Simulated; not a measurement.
### Question
Free-standing sheets of Hf2CO2, M2XT2 MXene (fcc sites)-type layer and Mo, flat honeycomb-type layer are relaxed with r²SCAN+D4 in a plane-wave PAW code. Aligned at the vacuum level, what band offsets and what type of junction result?

### Answer
Hf2CO2: VBM -5.42, CBM -4.15 eV; Mo: VBM -4.93, CBM -4.50 eV. Valence offset 0.50 eV (Mo higher), conduction offset 0.35 eV (Mo lower): type I (straddling).

Mismatch of the primitive lattice constants: 3.256 against 4.067 Å, 19.9 %.

Natural alignment of Kohn–Sham levels: no interface dipole, strain or quasiparticle shift.

Spin orders computed, not proven ground states: Mo, flat honeycomb-type layer antiferromagnetic. All cells were relaxed under the symmetry of their starts (and spin orders); stability against distortions was not tested throughout. Rows with no word on spin ran without spin polarisation. Scalar-relativistic: spin–orbit coupling is off unless named, which matters more the heavier the elements. Constructed layers (a layer type filled with these elements): Hf2CO2, M2XT2 MXene (fcc sites)-type layer; Mo, flat honeycomb-type layer.

Potentials: the later of the program's two PAW sets.

Edges and masses are those of Kohn–Sham bands, whose gap is no quasiparticle gap.
